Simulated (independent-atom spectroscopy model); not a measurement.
## Electron backscattering and penetration of Cs₂PtC₂

Material: Cs₂PtC₂, density 5.609 g/cm³ (from a cell in the Crystallography Open Database). Simulated by single-scattering Monte Carlo in a thick homogeneous target (6000 tracks per energy, so values carry statistical noise): Dirac partial-wave elastic cross sections of free atoms and continuous slowing down by the Joy-Luo formula, without straggling or secondary electrons. Tracks are followed down to 3 % of the beam energy or 100 eV, whichever is larger.

Input settings:

```yaml
task: "sem"
elements: ["Cs", "Pt", "C"]
counts: [2, 1, 2]
density: 5.609   # g/cm^3
beam_energy: [7, 25, 50]   # keV
tilt: 45   # deg
```

Beam tilt 45° from the normal.

```
beam (keV)  backscatter coefficient  mean exit energy / beam energy  depth holding 99 % of tracks (nm)  median deposition depth (nm)  radius holding 90 % of exits (nm)
         7                     0.51                            0.76                                330                            86                                180
        25                     0.53                            0.80                               2400                           640                               1300
        50                     0.54                            0.80                               7200                          1900                               4000
```

Run: 2.5 s of CPU time on 1 thread of Intel(R) Xeon(R) Processor @ 2.60GHz (shared host), peak memory 0.87 GiB.
